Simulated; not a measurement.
TaN (P-6m2), relaxed and computed with several functionals (plane waves, PAW).

| functional | a (Å) | c (Å) | V (Å³/atom) | ΔH_f (eV/atom) | B₀ by P(V) fit (GPa) | K_Hill (GPa) | G_Hill (GPa) | highest Γ mode, no LO–TO term (cm⁻¹) | Θ_D (K) |
|---|---|---|---|---|---|---|---|---|---|
| LDA | 2.907 | 2.852 | 10.43 | -1.51 | 380 | 381 | 265 | 569 | 623 |
| PBEsol | 2.924 | 2.870 | 10.63 | -1.33 | 362 | 363 | 256 | 555 | 614 |
| r²SCAN | 2.936 | 2.885 | 10.77 | -1.33 | 359 | 360 | 258 | 549 | 618 |

Not the usual ambient phase: TaN, P-6m2 (Ta on 1b, N on 1e). All cells were relaxed under the symmetry of their starts (and spin orders); stability against distortions was not tested throughout. Named crystals with no word on spin ran without spin polarisation. Spin–orbit coupling is left out wherever it is not named.

Potentials: the earlier of the program's two PAW sets. The files were generated under PBE; for other functionals the program regenerates the frozen cores, and for LDA and PBEsol the local potential too.

The program is a plane-wave DFT code.

Formation energies count from the lowest solids of the elements computed at the same level, not from gases.
